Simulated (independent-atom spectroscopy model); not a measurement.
## Ion backscattering of HoPO₄

Material: HoPO₄, density 6.066 g/cm³ (from a cell in the Crystallography Open Database). Simulated ion backscattering from a thin film (Rutherford cross sections with L'Ecuyer screening, mean atomic weights, no energy loss or resonances); ideal resolution, and atoms about as light as the ion give no peak.

Conditions: 2 MeV ⁴He ions, scattering angle 150°.

| energy (keV) | assignment | relative intensity | kinematic factor | cross section (b/sr) |
| --- | --- | --- | --- | --- |
| 770 | O | 5.2 | 0.3848 | 0.0850 |
| 1231 | P | 4.9 | 0.6156 | 0.325 |
| 1827 | Ho | 100.0 | 0.9134 | 6.58 |

Question: How do the shares of the listed intensity compare with the atomic fractions?

Answer: Ho: 90.8 % of the intensity, 16.7 % of the atoms; O: 4.7 % of the intensity, 66.7 % of the atoms; P: 4.5 % of the intensity, 16.7 % of the atoms. The Rutherford cross section grows roughly as Z².
